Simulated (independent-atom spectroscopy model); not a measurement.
**Microprobe k-ratios of CaFeSO**

Material: CaFeSO, density 3.457 g/cm³ (from a cell in the Crystallography Open Database). k-ratios are calculated against notional pure-element standards by Monte Carlo with 8000 tracks; absorption is included, secondary fluorescence is not, and H to Be give no line. Absorption of lines under 1 keV comes from tables that are poor there, so their k-ratios are uncertain by tens of per cent; lines near an edge of the matrix are ill-defined too.

Beam 25 keV at normal incidence, take-off angle 52.5°.

```tsv
line	mass share (%)	k-ratio	k / mass fraction	escaping fraction	mean depth (nm)
Ca Kα	27.8	0.255	0.92	0.84	1200
Fe Kα	38.8	0.349	0.90	0.93	1000
S Kα	22.3	0.186	0.84	0.71	1200
O Kα	11.1	0.0194	0.17	0.07	1300
```

Run: 1.4 s of CPU time on 1 thread of Intel(R) Xeon(R) Processor @ 2.60GHz (shared host), peak memory 0.87 GiB. The time includes the standards where they had not yet been cached.
